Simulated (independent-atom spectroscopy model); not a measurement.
Angle-resolved photoemission from 2.3 nm VO₂ on SiC

Model calculation of the angle-resolved photoelectron peak ratio of a uniform film on a substrate, with effective attenuation lengths from TPP-2M inelastic mean free paths (nominal band gaps) corrected for elastic scattering by the single-scattering albedo, Dirac-Hartree-Slater cross sections, magic-angle geometry in the dipole approximation. Angles are from the surface normal. Film VO₂ (4.26 g/cm³) on SiC (3.21 g/cm³), photon energy 1486.7 eV, peaks V 2p3/2 (film) and C 1s (substrate).

Attenuation lengths: 1.75 nm for the film peak in the film, 2.09 nm for the substrate peak in the film and 2.32 nm in the substrate.

The ratio is R = R∞·[1 − exp(−d/(L_f cos θ))]/exp(−d/(L_s cos θ)), with L_f and L_s the first two lengths and R∞ = 3.025 the ratio of the bulk signals, which holds the third.

```
emission angle (°)  film/substrate ratio
                 0                  6.64
                10                  6.81
                20                  7.34
                30                  8.41
                40                  10.4
                45                  12.1
                50                  14.6
                55                  18.5
```
